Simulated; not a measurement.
Zr₂Cu:
```
Zr2Cu
1.0
   -1.61551     1.61551     5.60150
    1.61551    -1.61551     5.60150
    1.61551     1.61551    -5.60150
Cu Zr
1 2
Direct
  0.00000   0.00000   0.00000
  0.34582   0.34582   0.00000
  0.65418   0.65418   0.00000
```

Relaxed with PBE. Special points in fractions of this cell's reciprocal vectors: Γ (0.000, 0.000, 0.000); X (0.000, 0.000, 0.500); P (0.250, 0.250, 0.250); N (0.000, 0.500, 0.000); M (0.500, 0.500, -0.500); S (0.271, 0.729, -0.271); S0 (-0.271, 0.271, 0.271); R (-0.042, 0.042, 0.500); G (0.500, 0.500, -0.042).

### Question
List the band energies nearest the Fermi level at these points for plane-wave PAW PBE.

### Answer
In eV from the Fermi level; about four levels below and three above (degenerate sets whole), none deeper than 8.9 eV; points with the same levels are listed once.

```json
[
 {"k": "Γ", "below": "-3.08 -3.08 -2.98 -1.73 -0.42", "above": "0.33 1.89 1.89"},
 {"k": "X", "below": "-2.28 -2.03 -1.09 -0.73", "above": "1.55 1.60 3.44"},
 {"k": "P", "below": "-2.46 -2.03 -1.91 -1.91", "above": "0.50 0.50 1.94"},
 {"k": "N", "below": "-3.12 -2.26 -1.16 -0.54", "above": "0.40 0.73 0.86"},
 {"k": "M", "below": "-3.08 -3.08 -2.98 -1.37 -0.91", "above": "0.14 1.02 1.02"},
 {"k": "S", "below": "-3.01 -1.94 -1.48 -0.33", "above": "0.35 0.38 0.99"},
 {"k": "R", "below": "-2.18 -2.07 -1.23 -0.76", "above": "1.51 1.66 3.40"}
]
```

Space group I4/mmm (MoSi2 or CaC2 type). The workflow started from an entry of the Crystallography Open Database (COD), which files this formula under 2 space groups. Its standing as an ambient phase is unchecked. The PBE relaxation kept the symmetry of its start; its stability against distortions is not shown here. The run is not spin-polarised. Scalar-relativistic: spin–orbit coupling is off unless named, which matters more the heavier the elements.

Potentials: the later of the program's two PAW sets.
